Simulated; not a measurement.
## AcC (zincblende structure)

Computed with an electronic-structure code (plane waves, PAW, 600 eV cutoff): PBE with spin–orbit coupling, two-component spinors, 10×10×10 k-mesh, Gaussian smearing of 0.05 eV; PAW files: the program's generated set soft_2.

```yaml
crystal:
  lattice:
    - [0.00000, 2.99935, 2.99935]
    - [2.99935, 0.00000, 2.99935]
    - [2.99935, 2.99935, 0.00000]
  atoms:
    - { symbol: Ac, position: [0.00000, 0.00000, 0.00000] }
    - { symbol: C, position: [0.25000, 0.25000, 0.25000] }
```

The structure was built from a prototype; whether the compound forms in it isn't claimed.

The cell has space group F-43m (read at 0.01 Å). In it the stress is 0.00, 0.00, 0.00, 0.00, 0.00, 0.00 GPa and the largest force component 0.000 eV/Å. Each change below starts from this cell, without further relaxation. Stress is in GPa, positive in compression, in the order xx, yy, zz, yz, xz, xy; energies are counted from the cell above and are free energies with the smearing's entropy, which match forces and stress in a metal.

Question: What happens when atom 2 (C) is moved by 0.02 Å along z?

Answer: The energy changes by 1.0 meV per cell, and the force on it along the shift is -0.095 eV/Å (−F/u = 4.76 eV/Å²). Stress: 0.00, 0.00, 0.00, 0.00, 0.00, -0.31.
```
atom  Fx (eV/Å)     Fy      Fz
 Ac1      0.000  0.000   0.095
  C2      0.000  0.000  -0.095
```

Question: What stress follows from an engineering strain of 3 % in xx, atoms carried along?

Answer: -2.08, -1.51, -1.51, 0.00, 0.00, 0.00 GPa; the energy changes by 10.5 meV per cell.
The change of the stress over the strain gives a clamped-atom stiffness of about 69 GPa for this component, a secant value that lies under the elastic constant in tension and over it in compression, by several per cent for each per cent of strain.
In a harmonic crystal the energy would rise by V(½Cε² − σ₀ε), with σ₀ the stress of the unstrained cell, = 10.5 meV, which matches.

Run times: 3 timed runs behind this (inputs of 2 atoms) took 32 to 62 s of wall time each, on 4 threads of Arm Neoverse V1. Launch command: `dft run input.yaml --threads 4 --pin off --max-ram 6144MiB --backend cpu --events-out ev --progress --plain --runs-dir out`. The hosts were shared, and the program was a development build.
